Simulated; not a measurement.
According to DFT-r²SCAN with PAW potentials, MoC in the hexagonal phase (P6_3/mmc; Mo on 4f, Mo on 2b, C on 4f, C on 2a) relaxes to a = 3.057 Å, c = 15.345 Å. C on 4f has 6 nearest neighbours from 2.18 Å (octahedral); C on 2a has 6 nearest neighbours from 2.11 Å (octahedral). Against the elements it lies at 0.098 eV/atom, with no fitted shifts.

Electronic character: metallic (no gap). Gap from r²SCAN with spin–orbit coupling: none (metallic).

An equation-of-state fit gives a bulk modulus of 341 GPa. The relaxed-ion elastic constants in GPa are C11 = 542, C12 = 234, C13 = 231, C33 = 596, C44 = 132. The elastic constants imply a Debye temperature near 633 K.

The workflow started from a Materials Project entry (that database holds measured and hypothetical structures alike); the Crystallography Open Database copy checked does not list it. Its standing as an ambient phase is unchecked. The cell was relaxed with r²SCAN under the symmetry of its start; its stability against distortions is not shown here. No spin polarisation was allowed. As this level gives no gap, shear constants depend on the k-mesh and smearing (Fermi–Dirac, 0.1 eV here). On the denser mesh and wider smearing of the elastic run this cell carries a stress of 0.5 GPa. The references are the lowest solids computed at this level, not always the standard phases. Scalar-relativistic: spin–orbit coupling is off unless named, which matters more the heavier the elements.

Potentials: the later of the program's two PAW sets.
